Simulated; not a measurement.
CsCl-type ZrBi

The computed numbers are results of PBE, scalar-relativistic (no spin polarisation) in a plane-wave PAW code at 420 eV, Γ-centred 10×10×10 mesh, 0.05 eV Gaussian smearing; PAW files: the program's generated set soft_2.

```cif
data_structure
_symmetry_space_group_name_H-M 'P 1'
_symmetry_Int_Tables_number 1
_cell_length_a 3.6580
_cell_length_b 3.6580
_cell_length_c 3.6580
_cell_angle_alpha 90.000
_cell_angle_beta 90.000
_cell_angle_gamma 90.000
_cell_volume 48.95
loop_
_atom_site_label
_atom_site_type_symbol
_atom_site_fract_x
_atom_site_fract_y
_atom_site_fract_z
_atom_site_occupancy
Zr1 Zr 0.00000 0.00000 0.00000 1
Bi1 Bi 0.50000 0.50000 0.50000 1
```

The start was a prototype's sites filled with these elements. The Crystallography Open Database lists the compound in space group Cmcm, so this is a trial structure.

The cell above was scaled in volume, its shape and atoms being fixed by the lattice's symmetry. Energies are counted from the cell above.

Cell and atoms are those of this level's equilibrium.

| V (Å³/atom) | ΔE (meV/atom) | P (GPa) |
| --- | --- | --- |
| 23.13 | 22.0 | 5.5 |
| 23.49 | 11.2 | 3.9 |
| 23.98 | 2.7 | 1.8 |
| 24.47 | 0.0 | 0.0 |
| 24.96 | 2.7 | -1.7 |
| 25.45 | ? | ? |
| 26.19 | 29.4 | -5.1 |
| 26.92 | 56.9 | -6.8 |

Task: Fill in the withheld row.

Result: ΔE (meV/atom): 10.2, P (GPa): -3.2.

Task: What do the points give for the equilibrium volume, the bulk modulus and its pressure derivative (third-order Birch–Murnaghan)?

Result: V0 = 24.46 Å³/atom, B0 = 88 GPa, B0′ = 4.3.

B0·V0 = 87.5 GPa × 24.46 Å³ = 13.36 eV/atom sets the scale: near the minimum ΔE ≈ ½ B0 V0 x², with x = V/V0 − 1, and a pressure of 0.9 GPa squeezes the volume by about 1 %. At the ends of the curve: x = −5.5 % predicts 19.9 meV/atom and the run gives 22.0; x = +10.1 % predicts 67.5 meV/atom and the run gives 56.9. The curve is steeper than the parabola on the compressed side and flatter on the expanded side: the bulk modulus rises with pressure.

These numbers lack spin–orbit coupling. The run is a metal.

Timing: 8 of the runs behind this (PBE single point; inputs of 2 atoms) took 1.3 to 10 s of wall time each (median 1.8 s), on 2 threads of Arm Neoverse V1. Launch command: `dft run input.yaml --threads 2 --pin off --max-ram 2662MiB --backend cpu --events-out ev --progress --plain --runs-dir out`. The hosts were shared, so the times are rough. The program was a development build.
